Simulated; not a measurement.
# Na₂CdO₂: rattling a relaxed structure

The cell was found from a structure generator's guess, not taken from experiment.

All numbers below come from an electronic-structure code, DFT PBE, scalar-relativistic, plane waves, PAW. Plane waves to 420 eV, a k mesh through Γ of 12×12×6 on the computed 5-atom cell and Gaussian smearing (0.02 eV); no spin polarisation.

The cell below (5 atoms, space group C2/m (No. 12)) is relaxed within its symmetry.

```
Na Cd O
1.0
     3.79730   -1.65864    0.00000
     3.79730    1.65864    0.00000
    -1.25540    0.00000    6.00766
Na Cd O
2 1 2
Direct
  0.33058 0.33058 0.35277
  0.66942 0.66942 0.64723
  0.00000 0.00000 0.00000
  0.38829 0.38829 0.75470
  0.61171 0.61171 0.24530
```

For the test a repeat of it with 10 atoms (edges 4.14, 6.14, 6.26 Å) was strained at random (σ = 1.5 % a component), the atoms were moved at random (σ = 0.05 Å), and all was relaxed again on a coarse 4×2×2 mesh (in the run’s order of axes) with 0.10 eV smearing, with no symmetry imposed.

Problem. Is the structure stable against such a distortion?

Solution. It doesn't return. The energy falls by 5 meV/atom on that mesh, the volume changes by 2.3 %, and the end has space group P-1 (No. 2) at a loose tolerance. Relaxed again on an 8×8×6 mesh with 0.02 eV smearing, the new structure lies 5 meV/atom below the first (mesh in the axes of the run's cell; the cell below is made exact in the group named). Space group P-1 (No. 2), triclinic, a = 3.486 Å, b = 3.865 Å, c = 6.269 Å, α = 77.9°, β = 83.2°, γ = 72.2°. Na has 4 O at 2.31–2.40 Å, 3 Na at 2.87–3.00 Å and 3 Cd at 3.03–3.25 Å; around Cd lie 2 O at 2.05 Å, 2 O at 2.85 Å and 6 Na at 3.03–3.25 Å; O is surrounded by 1 Cd at 2.05 Å and 4 Na at 2.31–2.40 Å.

```yaml
crystal:
  lattice:
    - [3.48575, 0.00000, 0.00000]
    - [1.17849, 3.68129, 0.00000]
    - [0.74747, 1.14482, 6.11811]
  atoms:
    - { symbol: Na, position: [0.32418, 0.33651, 0.35269] }
    - { symbol: Na, position: [0.67582, 0.66349, 0.64731] }
    - { symbol: Cd, position: [0.00000, 0.00000, 0.00000] }
    - { symbol: O, position: [0.31386, 0.23823, 0.74364] }
    - { symbol: O, position: [0.68614, 0.76177, 0.25636] }
```

Wall time of the runs, where recorded: PBE single point (10 atoms), 3 s; PBE cell relaxation (3 runs, 5 to 10 atoms), 28 s to 2.7 min each. They ran on one thread of Intel Xeon 6975P-C (Granite Rapids). Launch command: `dft run input.yaml --threads 1 --pin off --max-ram 3072MiB --backend cpu --events-out ev --progress --plain --runs-dir out`. Each time covers all that its run computed. The hosts were shared with other jobs. The program was a development build.
